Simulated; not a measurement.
GaN in space group P4_2/mnm (No. 136; Ga on 4g, N on 4f), DFT-PBEsol with PAW potentials, all energies at zero smearing, with the estimated change up to a 700 eV cutoff added, with one set of potentials and settings (totals compare only within such a set). Cell of 8 atoms (4 Ga, 4 N): -16490.964 eV.

| element | reference phase | E (eV/atom) |
|---|---|---|
| Ga | Cmce, 4 atoms in the cell | -3743.2073 |
| N | Pa-3, 8 atoms in the cell | -378.4910 |

Formation energy per atom, worked out: (-16490.964 − 4×(-3743.2073) − 4×(-378.4910))/8 = -0.521 eV/atom (-50 kJ per mol of atoms), at 0 K, without zero-point energy or fitted corrections.

The start of the workflow was typed in or built on a structure type; neither database checked (COD, Materials Project) lists it. It is not the phase usual at ambient conditions (space group No. 186, 216). The PBEsol relaxation kept the symmetry of its start; phonons on a q-mesh show no instability. The references are the lowest solids computed at this level, not always the standard phases (solids in place of the gases).

Potentials: the earlier of the program's two PAW sets. The files were generated under PBE; for other functionals the program regenerates the frozen cores, and for LDA and PBEsol the local potential too.
